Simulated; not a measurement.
Input file for the program:

Input:
```yaml
crystal:
  lattice:
    - [0.0, 3.2789107048, 3.2789107048]
    - [3.2789107048, 0.0, 3.2789107048]
    - [3.2789107048, 3.2789107048, 0.0]
  atoms:
    - { symbol: Te, position: [0.75, 0.75, 0.75] }
    - { symbol: Cd, position: [0.0, 0.0, 0.0] }
kpoints:
  mp_grid: { grid: [7, 7, 7] }
  band_path:
    path:
      - [[0.0, 0.0, 0.0], [0.5, 0.0, 0.5], [0.625, 0.25, 0.625]]  # Γ-X-U
      - [[0.375, 0.375, 0.75], [0.0, 0.0, 0.0], [0.5, 0.5, 0.5], [0.5, 0.25, 0.75], [0.5, 0.0, 0.5]]  # K-Γ-L-W-X
      - [VBM, CBM]
    npoints: 18
hamiltonian:
  xc: r2scan
  pseudopotentials: { kind: paw }
scf:
  n_extra_bands: 8
  convergence: { dr2_threshold: 0.0000000001 }
  occupations: { method: fixed }
checkpoint: { write: static.run }
output:
  forces: true
  stress: true
  eigenvalues: true
  cutoff_correction: 700 eV
  dos:
    e_range: [-15.0, 12.0]
    de: 0.05
    nscf_kmesh: { grid: [11, 11, 11] }
    projected: { site_lists: { cell: [Cd, Te] } }
```

Output (shortened):

```
Pseudopotential: Te, paw, valence charge 16
Pseudopotential: Cd, paw, valence charge 20
Functional definition: r2SCAN
Crystal: 2 atoms, lattice volume = 70.505 Å³
Basis set: ecut = 500 eV, 1807 PW (Γ), exchange–correlation on 144×144×144 points (64 copies of the dense FFT grid, shifted against one another)
Bands: 26, of which v1, the nominal top of the filled ones, is band 18 counted from 1 (17 counted from 0)
Symmetry: 24 space group operations
Space group: F-43m (ITA 216), of the structure as read, at distance tolerance 4.1e-5 Å
k-points: 20 of 343 (time reversal used)
SCF iter   1: F=—  HF=-15264.132957 eV  |F-HF|=—  |Δ(HF+E_count)|=         —  Δρ=4.38e-3  dr2=8.39e-3  dr2_τ=1.07e-2  ethr=1.77e-3  ⟨swp⟩=4.6  Hψ=1941  notcnv=0  defer=114
preconditioner: auto → none
SCF iter   2: F=—  HF=-15264.138488 eV  |F-HF|=—  |Δ(HF+E_count)|=   5.53e-3  Δρ=2.20e-3  dr2=1.49e-3  dr2_τ=3.21e-4  ethr=2.33e-5  ⟨swp⟩=3.2  Hψ=981  notcnv=0  defer=116
SCF iter   3: F=—  HF=-15264.139131 eV  |F-HF|=—  |Δ(HF+E_count)|=   6.43e-4  Δρ=9.96e-4  dr2=3.34e-4  dr2_τ=4.36e-5  ethr=4.13e-6  ⟨swp⟩=2.0  Hψ=665  notcnv=0  defer=116
SCF iter   4: F=—  HF=-15264.139313 eV  |F-HF|=—  |Δ(HF+E_count)|=   1.83e-4  Δρ=9.18e-5  dr2=4.72e-6  dr2_τ=2.80e-7  ethr=9.27e-7  ⟨swp⟩=2.0  Hψ=865  notcnv=0  defer=116
SCF iter   5: F=—  HF=-15264.139316 eV  |F-HF|=—  |Δ(HF+E_count)|=   2.36e-6  Δρ=2.89e-5  dr2=2.61e-7  dr2_τ=2.42e-8  ethr=1.31e-8  ⟨swp⟩=2.1  Hψ=781  notcnv=0  defer=61
SCF iter   6: F=—  HF=-15264.139306 eV  |F-HF|=—  |Δ(HF+E_count)|=   1.01e-5  Δρ=6.22e-6  dr2=9.27e-9  dr2_τ=8.16e-10  ethr=7.25e-10  ⟨swp⟩=2.6  Hψ=812  notcnv=0  defer=60
SCF iter   7: F=—  HF=-15264.139306 eV  |F-HF|=—  |Δ(HF+E_count)|=   9.64e-9  Δρ=5.78e-7  dr2=1.00e-10  dr2_τ=1.66e-11  ethr=2.57e-11  ⟨swp⟩=2.0  Hψ=704  notcnv=0  defer=60
SCF iter   8: F=-15264.139306 eV  HF=-15264.139306 eV  |F-HF|=3.64e-12  |Δ(HF+E_count)|=  8.00e-11  Δρ=3.96e-8  dr2=4.59e-13  dr2_τ=1.48e-13  ethr=1.00e-12  ⟨swp⟩=11.2  Hψ=2990  notcnv=0
SCF 1 converged in 8 iterations: F = -15264.139306 eV  dr2 = 4.59e-13
NSCF: frozen V_eff on 16 k-points
NSCF: frozen V_eff on 16 k-points
NSCF: frozen V_eff on 7 k-points
NSCF: frozen V_eff on 2 k-points
NSCF: frozen V_eff on 2 k-points
NSCF: frozen V_eff on 2 k-points
NSCF: frozen V_eff on 2 k-points
NSCF: frozen V_eff on 2 k-points
NSCF: frozen V_eff on 2 k-points
NSCF: frozen V_eff on 129 k-points
NSCF: frozen V_eff on 56 k-points
SCF converged after 8 iterations
Free energy (F): -15264.139306 eV
Harris-Foulkes:  -15264.139306 eV  (|F-HF|=3.64e-12)
Internal energy: -15264.139306 eV  (E = F + TS)
E sigma→0 (E₀):  -15264.139306 eV
Estimated correction to a cutoff of 700 eV: -0.003319 eV
Fermi energy:    6.716929 eV
--- Per-component energies (eV) ---
  E_band       = -841.714208
  E_kinetic    = 685.245794
  E_local      = -5498.469106  (includes V_loc(G=0)·N_el)
  E_nonlocal   = -275.673435
  E_hartree    = 2766.864539
  E_xc         = -283.210614
  E_vxc        = -357.265305  (∫ρ·V_xc dr)
  E_paw        = -8793.016088  (= ΣΔE_a)
  E_vpaw       = -953.503797  (= ΣTr[D̂ρ^β])
  E_aug_tail   = -0.000032  (compensation charges beyond the density's cutoff)
  E_vtau       = 24.222574  (kinetic-family band-sum trace: ∫τ·v_τ [+ j·A + Jᵃ·Aᵃ] dr)
  E_ewald      = -3865.600448
  E_core_change = -0.279915  (= ΣΔE_core)
  E_smearing   =  0.000000  (= −TS)
  E_closure    =  0.000000  (closes the sum)
  Σ components = -15264.139306   (vs F -15264.139306, Δ=0.00e0)
  [band-id]    e_kinetic+e_local+e_nonlocal+2·e_hartree+e_vxc+e_vpaw+e_augmentation_tail+e_vtau = -841.714229   (vs E_band -841.714208, Δ=-2.08e-5)
--- Forces (eV/Å), atoms counted from 1 ---
  atom   1  Te     0.00000000     0.00000000     0.00000000
  atom   2  Cd     0.00000000     0.00000000     0.00000000
  max |Σ_I F_I| component: 1.06e-16 eV/Å
--- Stress (GPa, compression-positive) ---
       -0.000262       0.000000       0.000000
        0.000000      -0.000262       0.000000
        0.000000       0.000000      -0.000262
  P = ⅓ Tr σ = -0.0003 GPa (-0.003 kbar)
--- Band table (eV; the first three rows and the last of 20) ---
  k-point 0: bands = ["-98.1450", "-58.2972", "-58.2972", "-58.2972", "-29.9731", "-29.9731", "-29.9731", "-29.9630", "-29.9630", "-4.5983", "-1.7614", "-1.7614", "-1.7614", "-1.5089", "-1.5089", "6.7169", "6.7169", "6.7169", "7.8818", "11.7936", "11.7936", …
  k-point 1: bands = ["-98.1450", "-58.2972", "-58.2972", "-58.2972", "-29.9731", "-29.9730", "-29.9730", "-29.9630", "-29.9630", "-4.5271", "-1.7480", "-1.7480", "-1.6979", "-1.5097", "-1.5097", "5.3798", "6.5542", "6.5542", "8.7993", "11.7584", "12.0522", …
  k-point 2: bands = ["-98.1450", "-58.2972", "-58.2972", "-58.2972", "-29.9731", "-29.9729", "-29.9729", "-29.9629", "-29.9629", "-4.3679", "-1.7206", "-1.7206", "-1.5080", "-1.5080", "-1.4907", "3.7227", "6.2353", "6.2353", "9.0693", "12.3697", "12.3697", …
  k-point 19: bands = ["-98.1450", "-58.2972", "-58.2972", "-58.2972", "-29.9731", "-29.9729", "-29.9725", "-29.9630", "-29.9627", "-4.1232", "-1.6497", "-1.6378", "-1.5370", "-1.5048", "-0.9669", "2.6958", "4.3067", "4.9854", "10.7275", "11.8118", "13.0683", …
```

Cost: very roughly 29 core-seconds on shared cores.

The r²SCAN relaxation kept the symmetry of its start. Scalar-relativistic: spin–orbit coupling is off unless named, which matters more the heavier the elements.

Potentials: the later of the program's two PAW sets.

The program is a plane-wave DFT code.
